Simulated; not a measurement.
KCrF6:
```cif
data_Cr3F18K3
_chemical_formula_sum 'K3 Cr3 F18'
_space_group_name_H-M_alt 'R-3 :H'
_space_group_IT_number 148
_space_group_name_Hall '-R 3'
_cell_length_a 7.29795
_cell_length_b 7.29795
_cell_length_c 7.14970
_cell_angle_alpha 90.000
_cell_angle_beta 90.000
_cell_angle_gamma 120.000
loop_
_atom_site_label
_atom_site_type_symbol
_atom_site_symmetry_multiplicity
_atom_site_Wyckoff_symbol
_atom_site_fract_x
_atom_site_fract_y
_atom_site_fract_z
_atom_site_occupancy
K1 K 3 a 0.00000 0.00000 0.00000 1
Cr1 Cr 3 b 0.00000 0.00000 0.50000 1
F1 F 18 f 0.26240 0.44334 0.02363 1
```
(The calculation used a cell of 8 atoms; values per cell refer to that cell.)
The run is spin-polarised.

Relaxed at zero pressure with r²SCAN (plane waves, PAW).

Question: The volume is lowered by 6 % and shape and atoms relax at that volume. What pressure results, and how do the axes share the change?

Answer: 1.6 GPa; a -2.0 %, b -2.0 %, c -2.2 %; the energy rises by 4 meV/atom.

Question: The gap sampled on the k-mesh is 0.53 eV before. And after?

Answer: 0.49 eV.

Question: Give the new structure.

Answer: 
Space group R-3, hexagonal axes (No. 148); a = 7.1543 Å, b = 7.1543 Å, c = 6.9933 Å, α = 90.00°, β = 90.00°, γ = 120.00°

| atom | site | symmetry | x | y | z |
|---|---|---|---|---|---|
| K | 3a | -3. | 0.0000 | 0.0000 | 0.0000 |
| Cr | 3b | -3. | 0.0000 | 0.0000 | 0.5000 |
| F | 18f | 1 | 0.2706 | 0.4415 | 0.0205 |

The phase is kept; no other phase was compared at this pressure.

The first step of the workflow began from a Materials Project structure, measured or hypothetical; the Crystallography Open Database copy checked does not list it. Whether it is the stable phase at ambient conditions was not checked. The cell was relaxed with r²SCAN under the symmetry of its start; whether a distortion lowers the energy is not shown. Spin order of the final state: ferromagnetic, chosen from 3 collinear starts compared on coarse meshes (ties went to the first, and starts can fall back to one state), not a proven ground state. Other orbital occupations within this spin state were not tried. No Hubbard U is applied.

Potentials: the later of the program's two PAW sets.
